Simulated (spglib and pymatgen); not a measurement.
Space group Fm-3m (No. 225); a = 7.672 Å, b = 7.672 Å, c = 7.672 Å, α = 90.00°, β = 90.00°, γ = 90.00°

```tsv
atom	site	symmetry	x	y	z
K	8c	-43m	0.2500	0.2500	0.2500
Se	4a	m-3m	0.0000	0.0000	0.0000
```

The cell is strained by -3 % along [111]; perpendicular directions and fractional coordinates are kept.

Question: What space group results, and how do the sites split?

Answer: Trigonal, point group -3m (order 12, from 48), Pearson symbol hR3. (No energy is implied.) Sites in one of the equivalent settings:

Space group R-3m, hexagonal axes (No. 166); a = 5.4249 Å, b = 5.4249 Å, c = 12.8895 Å, α = 90.00°, β = 90.00°, γ = 120.00°

```tsv
atom	site	symmetry	x	y	z
K	6c	3m	0.0000	0.0000	0.2500
Se	3a	-3m	0.0000	0.0000	0.0000
```

Structure: Materials Project mp-8426, relaxed with DFT. By spglib and pymatgen, symprec 0.01 Å.
